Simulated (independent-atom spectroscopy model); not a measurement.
Sc₂InC: neutron scattering length density

Material: Sc₂InC, density 4.831 g/cm³ (from a DFT-relaxed cell). Computed from tabulated neutron scattering lengths and cross sections; absorption goes as the wavelength, and magnetic scattering is left out. The compound holds a resonant absorber, so the scattering length and the 1/v rule are uncertain.

Wavelength 1.798 Å.

- Scattering length density: 4.69 × 10⁻⁶ Å⁻²
- Critical q: 0.0153 Å⁻¹
- Absorption coefficient: 3.34 cm⁻¹
- Incoherent coefficient: 0.128 cm⁻¹
- N × coherent cross section (no crystal structure): 0.612 cm⁻¹
- 1/e length, absorption and incoherent: 2.88 mm
- X-ray scattering length density at Cu Kα (rₑNΣf₁, Henke): 37.0 × 10⁻⁶ Å⁻²
